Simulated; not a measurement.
# MoSi2-type RaOs2

Method: PBE, scalar-relativistic; no spin polarisation; PAW, 600 eV, Γ-centred 14×14×14 mesh, 0.05 eV Gaussian smearing; PAW files: the program's generated set soft_2.

```xyz
3
Lattice="-1.7853 1.7853 6.0647 1.7853 -1.7853 6.0647 1.7853 1.7853 -6.0647" Properties=species:S:1:pos:R:3 pbc="T T T"
Ra    0.0000    0.0000    0.0000
Os    0.0000    0.0000    3.2066
Os    0.0000    0.0000    8.9228
```

This is a trial structure made by placing the elements on a prototype's sites, so it needn't be the stable form.

At this volume the pressure is -2.4 GPa, so the search was stopped short, and this level's equilibrium lies at a smaller volume.

The cell has space group I4/mmm (read at 0.01 Å). In it the stress is -2.44, -2.44, -2.41, 0.00, 0.00, 0.00 GPa and the largest force component 0.000 eV/Å. Each change below starts from this cell, without further relaxation. Stress is in GPa, positive in compression, in the order xx, yy, zz, yz, xz, xy; energies are counted from the cell above and are free energies with the smearing's entropy, which match forces and stress in a metal.

Question: What happens when atom 2 (Os) is moved by 0.02 Å along z?

Answer: The energy changes by 1.5 meV per cell, and the force on it along the shift is -0.151 eV/Å (−F/u = 7.53 eV/Å²). Stress: -2.62, -2.62, -2.56, 0.00, 0.00, 0.00.
```tsv
atom	Fx (eV/Å)	Fy	Fz
Ra1	0.000	0.000	0.042
Os2	0.000	0.000	-0.151
Os3	0.000	0.000	0.108
```
In a harmonic crystal the energy would rise by −½F·u = ½ × 7.53 × 0.02² eV = 1.5 meV, which matches.

Question: What happens when atom 2 (Os) is moved by 0.20 Å along x?

Answer: The energy changes by 21.4 meV per cell, and the force on it along the shift is -0.524 eV/Å (−F/u = 2.62 eV/Å²). Stress: -0.64, 1.49, -1.83, 0.00, -0.08, 0.00.
```
atom  Fx (eV/Å)     Fy      Fz
 Ra1      0.023  0.000   0.022
 Os2     -0.524  0.000   0.030
 Os3      0.501  0.000  -0.052
```
In a harmonic crystal the energy would rise by −½F·u = ½ × 2.62 × 0.20² eV = 52.4 meV, so the response isn't harmonic at this size, the electronic state shifts or, in a metal, the mesh is too coarse for so small an energy.

Question: What stress follows from an engineering strain of -1 % in zz, atoms carried along?

Answer: -2.12, -2.12, -0.90, 0.00, 0.00, 0.00 GPa; the energy changes by -8.0 meV per cell.
```tsv
atom	Fx (eV/Å)	Fy	Fz
Ra1	0.000	0.000	0.000
Os2	0.000	0.000	0.041
Os3	0.000	0.000	-0.041
```
The change of the stress over the strain gives a clamped-atom stiffness of about 151 GPa for this component, a secant value that lies under the elastic constant in tension and over it in compression, by several per cent for each per cent of strain.

No spin–orbit coupling, a notable omission for heavy elements.

Run times: 4 timed runs behind this (PBE single point; inputs of 3 atoms) took 34 s to 3.1 min of wall time each, on 2 threads (processor not recorded). The program was a development build.
